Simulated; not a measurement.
Input file for the unnamed code:

Unnamed-code input:
```yaml
crystal:
  lattice:
    - [0.0, 2.85592253, 2.85592253]
    - [2.85592253, 0.0, 2.85592253]
    - [2.85592253, 2.85592253, 0.0]
  atoms:
    - { symbol: Ca, position: [0.0, 0.0, 0.0] }
    - { symbol: S, position: [0.5, 0.5, 0.5] }
kpoints:
  mp_grid: { grid: [8, 8, 8] }
basis: { xc_grid: 2 }
hamiltonian:
  xc: pbe
  pseudopotentials: { kind: paw }
scf:
  occupations: { method: gaussian, width: 0.01 }
relax:
  f_tol: 0.01
  max_steps: 60
  cell: { stress_tol: 0.008 }
output: { eigenvalues: true }
```

Output (shortened):

```
Relaxation: its limit of steps is 60 (relax.max_steps)
Pseudopotentials: kind: paw
Pseudopotential: Ca, paw, valence charge 10
Pseudopotential: S, paw, valence charge 6
Functional definition: PBE
Crystal: 2 atoms, lattice volume = 46.587 Å³
Basis set: ecut = 420 eV, 941 PW (Γ), exchange–correlation on 54×54×54 points (8 copies of the dense FFT grid, shifted against one another)
Bands: 12, of which v1, the nominal top of the filled ones, is band 8 counted from 1 (7 counted from 0)
Symmetry: 48 space group operations
Space group: Fm-3m (ITA 225), of the structure as read, at distance tolerance 3.6e-5 Å
k-points: 29 of 512
Initial wavefunctions: pseudopotential atomic-orbital guess
Eigensolver: davidson
Functional: x = pbe(κ = 0.804, μ = 0.2195149727645171), c = pbe(β = 0.06672455060314922)
SCF iter   1: F=—  HF=-2723.262166 eV  |F-HF|=—  |Δ(HF+E_count)|=         —  Δρ=4.03e-4  dr2=5.01e-5  ethr=1.77e-3  ⟨swp⟩=7.6  Hψ=2510  notcnv=0
all-band conjugate gradients solve this SCF's bands
preconditioner: auto → none
SCF iter   2: F=—  HF=-2723.262082 eV  |F-HF|=—  |Δ(HF+E_count)|=   8.39e-5  Δρ=3.82e-4  dr2=1.21e-4  ethr=3.13e-7  ⟨swp⟩=3.0  Hψ=994  notcnv=0
SCF iter   3: F=—  HF=-2723.262060 eV  |F-HF|=—  |Δ(HF+E_count)|=   2.22e-5  Δρ=1.36e-4  dr2=1.05e-5  ethr=3.13e-7  ⟨swp⟩=2.1  Hψ=506  notcnv=0
SCF iter   4: F=—  HF=-2723.262075 eV  |F-HF|=—  |Δ(HF+E_count)|=   1.46e-5  Δρ=3.64e-5  dr2=5.82e-7  ethr=6.58e-8  ⟨swp⟩=2.4  Hψ=546  notcnv=0
SCF iter   5: F=—  HF=-2723.262076 eV  |F-HF|=—  |Δ(HF+E_count)|=   8.90e-7  Δρ=1.70e-5  dr2=2.07e-7  ethr=3.64e-9  ⟨swp⟩=2.3  Hψ=540  notcnv=0
SCF iter   6: F=-2723.262076 eV  HF=-2723.262076 eV  |F-HF|=3.96e-8  |Δ(HF+E_count)|=   3.33e-8  Δρ=7.95e-6  dr2=4.89e-8  ethr=6.25e-10  ⟨swp⟩=4.0  Hψ=1040  notcnv=0
SCF 1 converged in 6 iterations: F = -2723.262076 eV  dr2 = 4.89e-8
relax step   1: F+E_penalty+E_count = -2723.26207553 eV  Δ(F+E_penalty+E_count) = +0.000e0 eV  max|allowed force component| = 0.0 eV/Å  Δτ_max = 0.0000 Å  P = -0.002 GPa  Ω = 46.587 Å³  (6 SCF iters, dr2 threshold 1.00e-7 eV, accepted)
Crystal: 2 atoms, lattice volume = 46.587 Å³
Initial density: handed on by an earlier stage of this run
Initial wavefunctions: pseudopotential atomic-orbital guess (no wavefunctions were taken with the density)
iter 1 solved again at ethr=9.01e-7 eV; its pass at ethr=3.10e-3 eV (dr2=1.44e-4 eV) is discarded
SCF iter   1: F=—  HF=-2723.262041 eV  |F-HF|=—  |Δ(HF+E_count)|=         —  Δρ=1.20e-5  dr2=1.04e-7  ethr=9.01e-7  ⟨swp⟩=2.5  Hψ=3388  notcnv=0
preconditioner: auto → none
SCF iter   2: F=—  HF=-2723.262076 eV  |F-HF|=—  |Δ(HF+E_count)|=   3.49e-5  Δρ=7.40e-6  dr2=4.12e-8  ethr=6.51e-10  ⟨swp⟩=2.7  Hψ=612  notcnv=0
SCF iter   3: F=—  HF=-2723.262076 eV  |F-HF|=—  |Δ(HF+E_count)|=   1.17e-8  Δρ=2.34e-6  dr2=3.11e-9  ethr=2.58e-10  ⟨swp⟩=2.0  Hψ=441  notcnv=0
SCF iter   4: F=—  HF=-2723.262076 eV  |F-HF|=—  |Δ(HF+E_count)|=  6.81e-10  Δρ=2.20e-6  dr2=3.17e-9  ethr=1.94e-11  ⟨swp⟩=2.0  Hψ=464  notcnv=0
SCF iter   5: F=—  HF=-2723.262076 eV  |F-HF|=—  |Δ(HF+E_count)|=  6.28e-10  Δρ=1.43e-6  dr2=1.30e-9  ethr=1.94e-11  ⟨swp⟩=1.0  Hψ=348  notcnv=0
SCF iter   6: F=—  HF=-2723.262076 eV  |F-HF|=—  |Δ(HF+E_count)|=  3.39e-10  Δρ=5.69e-7  dr2=1.90e-10  ethr=8.13e-12  ⟨swp⟩=2.0  Hψ=427  notcnv=0
SCF iter   7: F=—  HF=-2723.262076 eV  |F-HF|=—  |Δ(HF+E_count)|=  4.91e-11  Δρ=1.87e-7  dr2=2.08e-11  ethr=1.19e-12  ⟨swp⟩=2.0  Hψ=439  notcnv=0
SCF iter   8: F=-2723.262076 eV  HF=-2723.262076 eV  |F-HF|=4.55e-13  |Δ(HF+E_count)|=  5.91e-12  Δρ=1.40e-8  dr2=1.21e-13  ethr=1.00e-12  ⟨swp⟩=3.8  Hψ=1362  notcnv=0
SCF 2 converged in 8 iterations: F = -2723.262076 eV  dr2 = 1.21e-13
relax step   2: F+E_penalty+E_count = -2723.26207555 eV  Δ(F+E_penalty+E_count) = -2.490e-8 eV  max|allowed force component| = 0.0 eV/Å  Δτ_max = 0.0000 Å  P = -0.002 GPa  Ω = 46.587 Å³  stress off target by 1.88e-3 GPa  SCF on the basis re-selected at this cell (its energy is not comparable with the rows above)  (8 SCF iters)
basis re-selected at this cell: Δ(F+E_penalty+E_count) = -2.490e-8 eV, ΔP =  0.000 GPa vs the last step
the relaxation is at rest under the 48 symmetry operations that the run kept from its start: a minimum is not shown …
SCF converged after 8 iterations
Free energy (F): -2723.262076 eV
Harris-Foulkes:  -2723.262076 eV  (|F-HF|=4.55e-13)
Internal energy: -2723.262076 eV  (E = F + TS)
E sigma→0 (E₀):  -2723.262076 eV
Fermi energy:    7.068523 eV
--- Per-component energies (eV) ---
  E_band       = -136.192831
  E_kinetic    = 386.290107
  E_local      = -827.603626  (includes V_loc(G=0)·N_el)
  E_nonlocal   = 91.644116
  E_hartree    = 271.821669
  E_xc         = -235.948323
  E_vxc        = -260.721636  (∫ρ·V_xc dr)
  E_paw        = -1458.653731  (= ΣΔE_a)
  E_vpaw       = -69.445124  (= ΣTr[D̂ρ^β])
  E_aug_tail   = -0.000004  (compensation charges beyond the density's cutoff)
  E_ewald      = -950.812284
  E_smearing   =  0.000000  (= −TS)
  E_closure    = 0.000000  (closes the sum)
  Σ components = -2723.262076   (vs F -2723.262076, Δ=0.00e0)
  [band-id]    e_kinetic+e_local+e_nonlocal+2·e_hartree+e_vxc+e_vpaw+e_augmentation_tail = -136.192829   (vs E_band -136.192831, Δ=1.59e-6)
--- Forces (eV/Å), atoms counted from 1 ---
  atom   1  Ca     0.00000000     0.00000000     0.00000000
  atom   2  S      0.00000000     0.00000000     0.00000000
  max |Σ_I F_I| component: 0.0 eV/Å
--- Stress (GPa, compression-positive) ---
       -0.001879       0.000000       0.000000
        0.000000      -0.001879       0.000000
        0.000000       0.000000      -0.001879
  P = ⅓ Tr σ = -0.0019 GPa (-0.019 kbar)
  The stress holds the Pulay correction. Without it, at fixed plane waves, as pw.x and ABINIT print it: P = -0.0072 GPa
  The stress includes an estimate of the error left by incomplete SCF convergence (largest component  0.0000 GPa; it does not cover the PAW one-centre terms).
--- Band table (eV; the first three rows and the last of 29) ---
  k-point 0: bands = ["-33.3648", "-14.3423", "-14.3423", "-14.3423", "-5.4131", "5.8777", "5.8777", "5.8777", "9.9766", "10.0425", "10.0425", "10.0425"]
  k-point 1: bands = ["-33.3632", "-14.3663", "-14.3441", "-14.3441", "-5.3084", "5.2247", "5.6580", "5.6580", "10.0282", "10.2673", "10.2673", "10.7511"]
  k-point 2: bands = ["-33.3594", "-14.4232", "-14.3486", "-14.3486", "-5.0426", "4.0745", "5.2238", "5.2238", "10.1535", "10.8378", "10.8378", "12.0205"]
  k-point 28: bands = ["-33.3505", "-14.4241", "-14.4241", "-14.3982", "-4.6889", "4.1152", "4.1152", "4.3505", "10.6918", "10.6918", "11.8415", "12.2596"]
  band table: 12 of 12 bands, residual norms ≤ 1.0e-3 eV
--- Relaxed structure (1 steps of the walk, 1 accepted, 1 SCFs on fresh bases) ---
  F+E_penalty+E_count = -2723.26207555 eV   max|allowed force component| = 0.0 eV/Å   (the final SCF, on the basis selected at the relaxed cell)
to start a new deck from the relaxed geometry:
  cell:  # Å, volume = 46.5875 Å³
    - [0.0, 2.85592253, 2.85592253]
    - [2.85592253, 0.0, 2.85592253]
    - [2.85592253, 2.85592253, 0.0]
  atoms:
    - { symbol: Ca, position: [0.0, 0.0, 0.0] }
    - { symbol: S, position: [0.5, 0.5, 0.5] }
```

Cost: around 1.7 core-seconds (rough) on shared cores.

The PBE relaxation kept the symmetry of its start.

Potentials: the later of the program's two PAW sets.

The unnamed code is a plane-wave DFT program.
